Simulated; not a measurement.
Data:

TiPbO3 (tetragonal-perovskite type, space group P4mm)

```yaml
crystal:
  lattice:
    - [3.83878, 0.00000, 0.00000]
    - [0.00000, 3.83878, 0.00000]
    - [0.00000, 0.00000, 4.78233]
  atoms:
    - { symbol: Ti, position: [0.50000, 0.50000, 0.48112] }
    - { symbol: Pb, position: [0.00000, 0.00000, 0.04010] }
    - { symbol: O, position: [0.50000, 0.50000, 0.84495] }
    - { symbol: O, position: [0.50000, 0.00000, 0.36991] }
    - { symbol: O, position: [0.00000, 0.50000, 0.36991] }
```

In this cell atom 4 (O, nearest neighbour Ti at 1.992 Å; its periodic images, 3.8 Å or more away, move with it) is moved by s towards the nearest neighbour, unit vector (0.000, -0.964, 0.267); all other atoms and the cell stay fixed.

Calculation: PBE (plane waves to 420 eV, PAW, scalar-relativistic). k mesh 7×7×6 (Γ-centred), Fermi-Dirac smearing 0.05 eV. E stands for the smeared free energy. Spin-orbit coupling is left out, though Pb is heavy. TiPbO3 is run without spin polarisation. TiPbO3 was relaxed with its symmetry unable to fall. ΔE is measured from the undisplaced structure.

The scan covers s from -0.200 to 0.200 Å in 11 points.

Is this a single well or a double well?

A single well with its minimum at or next to zero displacement.

Is the energy the same for displacements of ±0.200 Å, and if not, which side lies higher?

Not even: the positive side lies higher at ±0.200 Å. With its periodic images moving along, the atom's site symmetry in this cell is mm2.

What is the force constant k = d²E/ds² of this move at s = 0?

10.4 eV/Å².

(For displaced atoms, the force is minus the slope of the energy, and its curvature is a force constant, which sets phonon frequencies.)
